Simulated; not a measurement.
## Data sheet: ScCo (DFT)

ScCo:
```
ScCo
1.0
    3.07147     0.00000     0.00000
    0.00000     3.07147     0.00000
    0.00000     0.00000     3.07147
Sc Co
1 1
Direct
  0.50000   0.50000   0.50000
  0.00000   0.00000   0.00000
```

Space group Pm-3m (No. 221), CsCl type; conventional cell a = b = c = 3.071 Å, α = β = γ = 90.00°.

Method: the unnamed program at the PBEsol level (PAW). The cell and atoms are relaxed at this level. Other levels are named where they apply.

Cell and energy:

- Volume per atom = 14.49 Å³
- Density = 5.95 g/cm³
- Formation energy from the elements (no fitted shifts) = -0.36 eV/atom

Electronic structure:

* **Electronic character**: metallic (no gap)
* **Density of states at the Fermi level**: 0.40 states/eV per atom (mean over ±0.08 eV)

Magnetism:

- Magnetic order: non-magnetic (starting moments vanished)

Mechanics:

* **Bulk modulus (Birch–Murnaghan fit)**: 133 GPa
* **Pressure derivative B′**: 4.0
* **Elastic constants (relaxed ions, GPa)**: C11 = 216, C12 = 90.6, C44 = 57.5
* **Mechanical stability**: stable (all eigenvalues of C positive)
* **Hill bulk and shear moduli**: 133 and 59.6 GPa
* **Young's modulus**: 156 GPa
* **Poisson's ratio**: 0.30
* **Debye temperature from the elastic constants**: 432 K

Phonons:

Highest zone-centre frequency: 27.5 meV
Zone-centre stability: no imaginary mode at Γ

The workflow started from a Materials Project entry (that database holds measured and hypothetical structures alike); the Crystallography Open Database files this formula in space group No. 221, but the cells were not matched. Whether it is the stable phase at ambient conditions was not checked. The cell was relaxed with PBEsol under the symmetry of its start. The workflow began spin-polarised and lost its moments. As this level gives no gap, shear constants depend on the k-mesh and smearing (Fermi–Dirac, 0.1 eV here). As this level gives no gap, phonon frequencies hold no LO–TO term and depend on the k-mesh and smearing (Fermi–Dirac, 0.1 eV here). The references are the lowest solids computed at this level, not always the standard phases.

Potentials: the later of the program's two PAW sets.
